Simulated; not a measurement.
A starting guess for Eu:

```xyz
1
Lattice="-2.3050 2.3050 2.3050 2.3050 -2.3050 2.3050 2.3050 2.3050 -2.3050" Properties=species:S:1:pos:R:3 pbc="T T T"
Eu     0.0000     0.0000     0.0000
```
Starting moments (μB, in the order of the atoms Eu): 7.0.

### Question
What pressure does plane-wave PAW PBE+D3(BJ) find here?

### Answer
-2.4 GPa.

### Question
Cell and atoms are relaxed under the start's symmetry. What changes?

### Answer
The volume shrinks by 20.7 % and the energy changes by -89 meV/atom; space group Im-3m. Structure at the end of this first relaxation, on a coarse k-mesh:
```xyz
1
Lattice="-2.1332 2.1332 2.1332 2.1332 -2.1332 2.1332 2.1332 2.1332 -2.1332" Properties=species:S:1:pos:R:3 pbc="T T T"
Eu     0.0000     0.0000     0.0000
```

The cell was relaxed with PBE+D3(BJ) under the symmetry of its start. The runs shown start from the moments given; the last run of the workflow is ferromagnetic, chosen from 3 collinear starts compared on coarse meshes (ties went to the first, and starts can fall back to one state), not a proven ground state. Textbook magnetic order: helical. Caveat: open 4f shells can settle in a state that is not the lowest. No Hubbard U is applied. The pairwise dispersion correction was not fitted to metals. Spin–orbit coupling is left out wherever it is not named.

Potentials: the later of the program's two PAW sets.
